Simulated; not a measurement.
Ta₂BN:
```cif
data_BNTa2
_chemical_formula_sum 'Ta2 N1 B1'
_space_group_name_H-M_alt 'P 1'
_space_group_IT_number 1
_cell_length_a 5.54095
_cell_length_b 5.54095
_cell_length_c 5.54095
_cell_angle_alpha 33.247
_cell_angle_beta 33.247
_cell_angle_gamma 33.247
loop_
_space_group_symop_operation_xyz
  'x, y, z'
loop_
_atom_site_label
_atom_site_type_symbol
_atom_site_fract_x
_atom_site_fract_y
_atom_site_fract_z
_atom_site_occupancy
Ta1 Ta 0.74642 0.74642 0.74642 1
Ta2 Ta 0.25358 0.25358 0.25358 1
N1 N 0.50000 0.50000 0.50000 1
B1 B 0.00000 0.00000 0.00000 1
```

Relaxed with r²SCAN.

Task: Which orbitals make up the states near the Fermi level in r²SCAN in a plane-wave PAW code?

Result: Within 0.5 eV of the Fermi level: Ta 5d 74 %, N 2p 13 %, B 2p 9 %. Projections are on Löwdin-orthogonalised atomic valence shells; empty p or d shells of many metals are not among them.

Task: Tabulate the density of states.

Result: States/eV per cell of 4 atoms, in 0.25 eV bins, energy from the Fermi level.

| E (eV) | total | Ta 5d | N 2p | B 2p |
|---|---|---|---|---|
| -7.85 | 0.82 | 0.29 | 0.27 | 0.07 |
| -7.60 | 1.49 | 0.51 | 0.59 | 0.11 |
| -7.35 | 2.06 | 0.67 | 0.91 | 0.14 |
| -7.10 | 1.30 | 0.41 | 0.55 | 0.11 |
| -6.85 | 1.61 | 0.49 | 0.76 | 0.13 |
| -6.60 | 2.11 | 0.67 | 1.02 | 0.19 |
| -6.35 | 2.48 | 0.77 | 1.33 | 0.15 |
| -6.10 | 2.16 | 0.70 | 1.19 | 0.08 |
| -5.85 | 2.82 | 0.89 | 1.62 | 0.06 |
| -5.60 | 3.98 | 1.33 | 2.30 | 0.14 |
| -5.35 | 2.44 | 0.83 | 1.38 | 0.11 |
| -5.10 | 0.95 | 0.38 | 0.32 | 0.17 |
| -4.85 | 1.51 | 0.71 | 0.22 | 0.46 |
| -4.60 | 2.55 | 1.30 | 0.30 | 0.78 |
| -4.35 | 3.06 | 1.68 | 0.25 | 0.96 |
| -4.10 | 4.06 | 2.23 | 0.19 | 1.45 |
| -3.85 | 1.88 | 1.12 | 0.11 | 0.58 |
| -3.60 | 1.91 | 1.09 | 0.12 | 0.63 |
| -3.35 | 1.95 | 1.08 | 0.16 | 0.65 |
| -3.10 | 1.80 | 0.99 | 0.17 | 0.58 |
| -2.85 | 1.76 | 0.95 | 0.19 | 0.57 |
| -2.60 | 1.17 | 0.57 | 0.20 | 0.36 |
| -2.35 | 0.77 | 0.35 | 0.17 | 0.23 |
| -2.10 | 0.43 | 0.20 | 0.09 | 0.12 |
| -1.85 | 0.63 | 0.31 | 0.12 | 0.18 |
| -1.60 | 0.96 | 0.47 | 0.21 | 0.25 |
| -1.35 | 1.03 | 0.60 | 0.19 | 0.19 |
| -1.10 | 1.10 | 0.73 | 0.18 | 0.16 |
| -0.85 | 1.24 | 0.87 | 0.18 | 0.14 |
| -0.60 | 1.05 | 0.76 | 0.15 | 0.10 |
| -0.35 | 1.05 | 0.77 | 0.14 | 0.10 |
| -0.10 | 1.17 | 0.87 | 0.15 | 0.10 |
| 0.15 | 1.17 | 0.87 | 0.15 | 0.10 |
| 0.40 | 1.13 | 0.84 | 0.15 | 0.09 |
| 0.65 | 1.20 | 0.90 | 0.15 | 0.09 |
| 0.90 | 1.35 | 1.03 | 0.13 | 0.12 |
| 1.15 | 1.54 | 1.19 | 0.11 | 0.13 |
| 1.40 | 2.01 | 1.57 | 0.13 | 0.15 |
| 1.65 | 2.35 | 1.85 | 0.16 | 0.15 |
| 1.90 | 2.32 | 1.86 | 0.16 | 0.12 |
| 2.15 | 2.37 | 1.92 | 0.15 | 0.10 |
| 2.40 | 2.69 | 2.22 | 0.16 | 0.10 |
| 2.65 | 3.18 | 2.64 | 0.20 | 0.12 |
| 2.90 | 3.68 | 3.06 | 0.26 | 0.14 |
| 3.15 | 3.71 | 3.02 | 0.29 | 0.15 |
| 3.40 | 3.87 | 3.07 | 0.37 | 0.19 |
| 3.65 | 4.08 | 3.21 | 0.41 | 0.22 |
| 3.90 | 3.34 | 2.58 | 0.35 | 0.19 |
| 4.15 | 4.58 | 3.73 | 0.34 | 0.25 |
| 4.40 | 2.43 | 1.65 | 0.16 | 0.28 |
| 4.65 | 1.32 | 0.79 | 0.11 | 0.20 |

Space group R-3m. The start of the workflow was typed in or built on a structure type; neither database checked (COD, Materials Project) lists it. Its standing as an ambient phase is unchecked. Symmetry was held in the r²SCAN relaxation; its stability against distortions is not shown here. No spin polarisation was allowed. Scalar-relativistic: spin–orbit coupling is off unless named, which matters more the heavier the elements.

Potentials: the earlier of the program's two PAW sets. The files were generated under PBE; for other functionals the program regenerates the frozen cores, and for LDA and PBEsol the local potential too.
